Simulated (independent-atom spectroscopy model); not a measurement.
**Ion backscattering of CsYbBr₃**

Material: CsYbBr₃, density 4.798 g/cm³ (from a DFT-relaxed cell). Calculated for a thin film: kinematic factor at the mean atomic weight, Rutherford cross section in the laboratory frame with L'Ecuyer screening, area = atoms × cross section. Energy loss, isotope splitting and nuclear resonances are left out, resolution is ideal, and atoms about as light as the ion give no peak.

Conditions: 1.5 MeV ⁴He ions, scattering angle 150°.

```csv
energy (keV),assignment,relative intensity,kinematic factor,cross section (b/sr)
1244,Br,75.6,0.8293,3.20
1340,Cs,62.0,0.8937,7.88
1376,Yb,100.0,0.9173,12.7
```

Q: How do the shares of the listed intensity compare with the atomic fractions?

A: Yb: 42.1 % of the intensity, 20.0 % of the atoms; Br: 31.8 % of the intensity, 60.0 % of the atoms; Cs: 26.1 % of the intensity, 20.0 % of the atoms. The Rutherford cross section grows roughly as Z².
